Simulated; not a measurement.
## How far is this Zn3O from the hull?

Computed with DFT PBE, scalar-relativistic, plane waves, PAW. All cells share a 420 eV cutoff and Γ-centred k meshes spaced about 0.3 Å⁻¹ or finer (0.25 for metals, 2π included). No spin polarisation.

Energies over the elements count from the elements' standard structures at the same level (O₂ as a molecule), with no fitted energy shifts.

All energies are static (0 K, no zero-point motion).

The competitors are the elements and 3 reference phases of this chemical system (from databases or known types: Zn5O12, ZnO, ZnO2), relaxed at the same level; other known phases may be missing.

The candidate was reached from: a cell proposed by chemical analogy.

```
Zn O
1.0
     3.09816    0.00000    0.00000
    -1.54908    2.68309    0.00000
     0.00000    0.00000    6.88604
Zn O
3 1
Direct
  0.00000 0.00000 0.06320
  0.33333 0.66667 0.64955
  0.66667 0.33333 0.36869
  0.33333 0.66667 0.92856
```

Question: Into what would it decompose?

Answer: Its formation energy is -0.553 eV/atom. The lowest competing mixture at this composition is this:

```csv
phase,space group,source,share of atoms,ΔE_f (eV/atom)
Zn,-,element,0.5000,-0.0039
ZnO,P6_3mc (No. 186),Materials Project,0.5000,-1.424
```

The lowest database cell of Zn (-0.0039) lies slightly below the reference, hence the non-zero entry.

The mixture lies at -0.714 eV/atom, and the candidate lies 161 meV/atom above it. The candidate matches no cell in the subsets of the Crystallography Open Database and the Materials Project at hand. It is metastable at best. Phonons aren't part of this comparison.
